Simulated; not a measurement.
NiPt:
```
CELL_PARAMETERS angstrom
      2.68394     0.00000     0.00000
      0.00000     2.68394     0.00000
      0.00000     0.00000     3.56643
ATOMIC_POSITIONS crystal
  Ni 0.50000 0.50000 0.50000
  Pt 0.00000 0.00000 0.00000
```
The run started spin-polarised and ended ferromagnetic.

Relaxed with PBEsol. Special points in fractions of this cell's reciprocal vectors: Γ (0.000, 0.000, 0.000); X (0.000, 0.500, 0.000); M (0.500, 0.500, 0.000); Z (0.000, 0.000, 0.500); R (0.000, 0.500, 0.500); A (0.500, 0.500, 0.500).

### Question
List the band energies nearest the Fermi level at these points for DFT-PBEsol with PAW potentials.

### Answer
In eV from the Fermi level; about four levels below and three above (degenerate sets whole), none deeper than 8.9 eV; … stands for higher levels left out; points with the same levels are listed once.

```tsv
k	below	above
Γ ↑	-1.14 -0.19 -0.07 -0.07	2.86 …
X ↑	-2.62 -1.87 -1.71 -1.49	0.31 2.39 …
M ↑	-0.64 -0.12 -0.10 -0.10	0.84 1.55 1.55
Z ↑	-1.88 -1.88 -1.77 -1.26 -0.67	…
R ↑	-0.47 -0.43 -0.12 -0.07	…
A ↑	-2.99 -2.99 -1.46 -1.42 -0.72	0.85 7.23 7.23
Γ ↓	-2.69 -2.69 -1.75 -1.15 -0.63	0.29 0.62 0.62
X ↓	-2.10 -1.22 -1.13 -0.81	0.86 2.61 …
M ↓	-5.21 -5.21 -5.13 -0.06 -0.01	0.41 0.67 0.67
Z ↓	-1.00 -1.00 -0.48 -0.44	…
R ↓	-1.65 -0.54 -0.41 -0.09	0.28 0.39 0.51
A ↓	-2.27 -2.27 -1.21 -0.91 0.00	1.12 7.45 …
```

Space group P4/mmm (L1₀ or tetragonal B2). The first step of the workflow began from a Materials Project structure, measured or hypothetical; the Crystallography Open Database copy checked does not list it. With Ni and Pt taken as one species the cell has the higher symmetry I4/mmm, so it may be an ordered model of a mixed-site phase. Its standing as an ambient phase is unchecked. Symmetry was held in the PBEsol relaxation; whether a distortion lowers the energy is not shown. Spin order of the final state: ferromagnetic, chosen from 5 collinear starts compared on coarse meshes (ties went to the first, and starts can fall back to one state), not a proven ground state. Scalar-relativistic: spin–orbit coupling is off unless named, which matters more the heavier the elements.

Potentials: the later of the program's two PAW sets.
